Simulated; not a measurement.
The relaxed structure here is a generated cell of GaNi: the first start was made by placing the elements on the sites of a structure type, and the end was not matched to a known phase here, so it may be hypothetical.

A relaxed structure of GaNi. Space group P6₃mc (No. 186). These are PBEsol (plane waves to 420 eV, PAW, scalar-relativistic) values and carry that method's errors.

Space group P6₃mc (No. 186); a = 2.6943 Å, b = 2.6943 Å, c = 16.8365 Å, α = 90.00°, β = 90.00°, γ = 120.00°

```json
[
 {"atom": "Ga", "site": "2a", "symmetry": "3m.", "x": "0.0000", "y": "0.0000", "z": "0.0243"},
 {"atom": "Ga", "site": "2b", "symmetry": "3m.", "x": "0.3333", "y": "0.6667", "z": "0.2742"},
 {"atom": "Ni", "site": "2a", "symmetry": "3m.", "x": "0.0000", "y": "0.0000", "z": "0.1629"},
 {"atom": "Ni", "site": "2b", "symmetry": "3m.", "x": "0.3333", "y": "0.6667", "z": "0.4130"}
]
```

For GaNi, the volume per atom is 13.23 Å³ and the band gap is no gap (metallic). The density of states at the Fermi level is about 0.47 states/eV/atom (0.05 eV Fermi–Dirac broadening, 20×20×3 k-mesh), the magnetic moment is zero (the starting moments vanished) and the shortest distances is Ga–Ni 2.33 Å; Ga–Ga 2.69 Å; Ni–Ni 2.69 Å. The k-mesh is 20×20×3.

Band energies at high-symmetry points (eV from the Fermi level; labels of this space group; no spin-orbit coupling), from −5 eV up to 4.2 eV:

```json
[
 {"point": "Γ", "energies": "-3.87 -2.55 -2.54 -2.54 -2.38 -1.50 -1.50 -1.50 -1.50 -1.49 -1.49 -1.49 -1.49 -1.01 -1.01 -0.99 -0.99 -0.99 -0.99 -0.97 -0.97 1.55"},
 {"point": "M", "energies": "-4.95 -4.85 -4.64 -4.62 -4.34 -4.24 -2.81 -2.75 -2.69 -2.67 -2.27 -2.22 -1.50 -1.37 -1.33 -1.30 -1.30 -1.22 -1.08 -0.93 -0.24 -0.24 -0.23 -0.23 0.17 0.33 1.03 1.30 1.69 1.83"},
 {"point": "K", "energies": "-3.78 -3.76 -3.76 -3.76 -3.14 -3.14 -2.99 -2.99 -2.91 -2.86 -2.86 -2.86 -1.95 -1.92 -1.92 -1.87 -1.86 -1.86 -1.86 -1.86 -0.46 -0.29 -0.29 0.00 0.27 0.27 0.61 0.92 0.92 1.04 1.07 1.07 3.55 3.65 3.65 3.77"},
 {"point": "A", "energies": "-4.43 -4.43 -2.55 -2.55 -2.48 -2.48 -1.50 -1.50 -1.50 -1.50 -1.49 -1.49 -1.49 -1.49 -1.01 -1.01 -1.01 -1.01 -0.97 -0.97 -0.97 -0.97 2.49 2.49"},
 {"point": "L", "energies": "-4.93 -4.93 -4.51 -4.51 -4.38 -4.38 -2.76 -2.76 -2.68 -2.68 -2.05 -2.05 -1.87 -1.87 -1.35 -1.35 -1.24 -1.24 -0.41 -0.41 -0.24 -0.24 -0.23 -0.23 -0.21 -0.21 1.29 1.29 1.75 1.75"},
 {"point": "H", "energies": "-3.77 -3.77 -3.76 -3.76 -3.13 -3.13 -3.01 -3.01 -2.89 -2.89 -2.85 -2.85 -1.92 -1.92 -1.91 -1.91 -1.86 -1.86 -1.86 -1.86 -0.32 -0.32 -0.27 -0.27 0.46 0.46 0.63 0.63 0.87 0.87 1.21 1.21 3.65 3.65 3.68 3.68"}
]
```

No spin polarisation in the result: the starting moments vanished. A magnetic state may lie lower.

The run could not lose the symmetry of its start, so the end can be a saddle point.
